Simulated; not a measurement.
**Question.** Each is relaxed and computed with DFT-r²SCAN with PAW potentials. Which is the only metal?
(A) CrAuS2, R-3m (Au on 3a, Cr on 3b, S on 6c)
(B) CrB4, Immm (Cr on 2a, B on 8l)
(C) BP, Pm-3n (B on 6c, P on 6d)
(D) MgAlF5, Immm (Pearson symbol oI14)

**Answer.** B, CrB4, Immm (Cr on 2a, B on 8l). CrB4: metal; BP: gap 0.64 eV (indirect); MgAlF5: gap 7.92 eV (direct); CrAuS2: gap 1.11 eV (indirect). Spin orders computed, not proven ground states: CrAuS2, R-3m (Au on 3a, Cr on 3b, S on 6c) ferromagnetic. Typed or built starts, not in the databases checked: BP, Pm-3n (B on 6c, P on 6d). Not the usual ambient phase: BP, Pm-3n (B on 6c, P on 6d). Standing as an ambient phase not checked: CrB4, Immm (Cr on 2a, B on 8l); MgAlF5, Immm (Pearson symbol oI14); CrAuS2, R-3m (Au on 3a, Cr on 3b, S on 6c). All cells were relaxed under the symmetry of their starts (and spin orders); stability against distortions was not tested throughout. Rows with no word on spin ran without spin polarisation. Scalar-relativistic: spin–orbit coupling is off unless named, which matters more the heavier the elements.

Potentials: the later of the program's two PAW sets.
